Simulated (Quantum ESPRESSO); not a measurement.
Field gradients of SrCl₂ from PBE PAW (JTH datasets; density from pw.x of a modified build of Quantum ESPRESSO, gradients reconstructed from it by a script). The input of pw.x:

```
&CONTROL
  calculation = 'scf'
  prefix = 'x'
  pseudo_dir = './pseudo'
  outdir = './out'
  tprnfor = .true.
/
&SYSTEM
  ibrav = 0
  nat = 3
  ntyp = 2
  ecutwfc = 50
  ecutrho = 200
  occupations = 'fixed'
  nbnd = 16
/
&ELECTRONS
  conv_thr = 1e-11
/
ATOMIC_SPECIES
Sr 87.620 Sr.GGA_PBE-JTH.UPF
Cl 35.450 Cl.GGA_PBE-JTH.UPF
CELL_PARAMETERS angstrom
   -0.000000000000     3.517243725000     3.464747550000
    3.517243725000    -0.000000000000     3.464747550000
    3.517243725000     3.517243725000     0.000000000000
ATOMIC_POSITIONS crystal
Sr     0.000000000000     0.000000000000     0.000000000000
Cl     0.750000000000     0.750000000000     0.750000000000
Cl     0.250000000000     0.250000000000     0.250000000000
K_POINTS automatic
6 6 6 0 0 0
```
The cell was made here from a computed Materials Project entry: strained by -1 % along the cube axis and by +0.5 % across it, atoms relaxed (PBE without dispersion, pw.x of Quantum ESPRESSO, symmetry kept). The parent is SrCl2 in Fm-3m; whether this form has been observed was not checked. Stability against distortions was not tested.

Vzz is the sum of three terms, each taken along its main axis: the smooth valence density, the ions (nucleus and frozen core) with the augmentation charges of all other spheres, and the all-electron minus smooth density in the atom's own sphere. The split hangs on the datasets.  Cores are frozen. Against all-electron runs on small test molecules, this scheme's |Vzz| missed by −3 to −9 % on Cl. Sr had no test against all-electron runs.

| site | smooth valence density | ions and other spheres | own sphere | Vzz (a.u.) |
|---|---|---|---|---|
| Sr (atom 1) | 0.005 | -0.005 | [?] | [?] |
| Cl (atoms 2, 3) | -0.005 | 0.002 | [?] | [?] |

Problem. Fill in the missing entries.

Solution. 
- Sr (atom 1), own sphere: 0.028
- Sr (atom 1), Vzz (a.u.): 0.028
- Cl (atoms 2, 3), own sphere: -0.043
- Cl (atoms 2, 3), Vzz (a.u.): -0.046
